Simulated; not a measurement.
# Calculated with an electronic-structure code: Y2ReNi2, settings compared

The input file (plane waves):

```yaml
crystal:
  lattice:
    - [7.139234, 0.0, 0.0]
    - [0.0, 7.139234, 0.0]
    - [0.0, 0.0, 3.597094]
  atoms:
    - { symbol: Re, position: [0.0, 0.0, 0.0] }
    - { symbol: Re, position: [0.5, 0.5, 0.0] }
    - { symbol: "Y", position: [0.17621, 0.67621, 0.5] }
    - { symbol: "Y", position: [0.32379, 0.17621, 0.5] }
    - { symbol: "Y", position: [0.82379, 0.32379, 0.5] }
    - { symbol: "Y", position: [0.67621, 0.82379, 0.5] }
    - { symbol: Ni, position: [0.3815, 0.8815, 0.0] }
    - { symbol: Ni, position: [0.1185, 0.3815, 0.0] }
    - { symbol: Ni, position: [0.6185, 0.1185, 0.0] }
    - { symbol: Ni, position: [0.8815, 0.6185, 0.0] }
  symmetry: { tolerance: 0.0003 }
kpoints:
  mp_grid: { grid: [3, 3, 5], shift: [0, 0, 0] }
magnetization:
  spin_polarized: false
scf:
  occupations: { method: fermi_dirac }
hamiltonian:
  pseudopotentials: { kind: paw }
  xc: pbe
basis:
  ecutwfc: 420
output:
  forces: true
  stress: true
  eigenvalues: true
```

Launch command:

```bash
dft run input.yaml --threads 1 --pin off --max-ram 2560MiB --backend cpu --events-out ev --progress --plain --runs-dir out
```

Origin of the cell: a known structure type with other elements, at an estimated volume, so it need not be a known compound.

The smearing width isn't typed, so it takes its default of 0.1 eV.

Output of this run (shortened):

```
SCF iter   1: F=—  HF=-60489.636683 eV  Δρ=1.04e-2  dr2=3.01e-1
SCF iter   2: F=—  HF=-60489.621811 eV  Δρ=5.00e-3  dr2=8.16e-2
SCF iter   3: F=—  HF=-60489.614897 eV  Δρ=6.54e-4  dr2=1.83e-3
SCF iter   4: F=—  HF=-60489.614670 eV  Δρ=3.71e-4  dr2=2.11e-4
SCF iter   5: F=—  HF=-60489.614630 eV  Δρ=1.70e-4  dr2=3.15e-5
SCF iter   6: F=—  HF=-60489.614795 eV  Δρ=2.54e-5  dr2=1.42e-6
SCF iter   7: F=—  HF=-60489.614795 eV  Δρ=6.18e-6  dr2=1.03e-7
SCF iter   8: F=-60489.614795 eV  HF=-60489.614795 eV  Δρ=4.02e-6  dr2=1.99e-8
SCF 1 converged in 8 iterations: F = -60489.614795 eV  dr2 = 1.99e-8
SCF converged after 8 iterations
Free energy (F): -60489.614795 eV
Harris-Foulkes:  -60489.614795 eV  (|F-HF|=1.58e-8)
Internal energy: -60489.225444 eV  (E = F + TS)
E sigma→0 (E₀):  -60489.420119 eV
Entropy (-TS):   -0.389351 eV (-38.935 meV/atom)
Fermi energy:    14.705691 eV
--- Per-component energies (eV) ---
  E_band       = -1998.692281
  E_kinetic    = 3440.015459
  E_local      = -22057.099453  (includes V_loc(G=0)·N_el)
  E_nonlocal   = 2857.012626
  E_hartree    = 9112.820231
  E_xc         = -1837.979163
  E_vxc        = -1838.852116  (∫ρ·V_xc dr)
  E_paw        = -35151.842343  (= ΣΔE_a)
  E_vpaw       = -2625.386540  (= ΣTr[D̂ρ^β])
  E_aug_tail   = 0.001791  (compensation charges beyond the density's cutoff)
  E_ewald      = -16852.154592
  E_smearing   = -0.389351  (= −TS)
  Σ components = -60489.614795   (vs F -60489.614795, Δ=0.00e0)
--- Forces (eV/Å), atoms counted from 1 ---
  atom   1  Re    -0.000000    -0.000000     0.000000
  atom   2  Re     0.000000    -0.000000    -0.000000
  atom   3  Y      0.365639     0.365639     0.000000
[… 2 lines left out …]
  atom   6  Y      0.365639    -0.365639    -0.000000
  atom   7  Ni    -0.384427    -0.384427     0.000000
  atom   8  Ni     0.384427    -0.384427    -0.000000
  atom   9  Ni     0.384427     0.384427    -0.000000
  atom  10  Ni    -0.384427     0.384427     0.000000
  max |Σ_I F_I| component: 5.55e-17 eV/Å
--- Stress (GPa, compression-positive) ---
       -2.270852      -0.000000       0.000000
       -0.000000      -2.270852       0.000000
        0.000000       0.000000       4.315843
  P = ⅓ Tr σ = -0.0753 GPa (-0.753 kbar)
```

The same input was run again with these changes:

1. `scf.occupations.method` fermi_dirac → tetrahedron
2. `scf.algorithm` default → direct_min; `scf.convergence.dr2_threshold` default → 1.0e-11
3. `scf.occupations.method` fermi_dirac → tetrahedron_uncorrected; `hamiltonian.hubbard` default → { sites: [{ species: Ni, l: d, u_eff: 3.0 }], double_counting: fll }
4. `magnetization` { spin_polarized: false } → { spin_polarized: true, spin_orbit: true }; `hamiltonian.pseudopotentials` { kind: paw } → { kind: nc }; `scf.max_iter` default → 80; typed moments: none

```csv
run,end,SCF iterations,P (GPa),max force component (eV/Å),gap on mesh (eV),moment (μB),ΔE(σ→0) (meV/atom)
base,converged,8,-0.08,0.384,none,–,0
1,converged,11,-0.23,0.417,none,–,-1.77
2,converged,10,-0.08,0.384,none,–,0.00
3,converged,12,0.25,0.411,none,–,–
4,input refused,0,–,–,–,–,–
```

Energies are compared only where functional, datasets, charge and starting cell are the same.

Caveats of the base run: no spin polarisation, so a magnetic state may lie lower; no spin-orbit coupling, though heavy elements are present; the k mesh is coarse if the cell is a metal.

Run 1: forces and stress under tetrahedra may miss the slope of the energy.

Time of the base run: 11 s on 1 thread of Arm Neoverse V1 (shared host), peak memory 0.5 GiB, from the program's own first density.
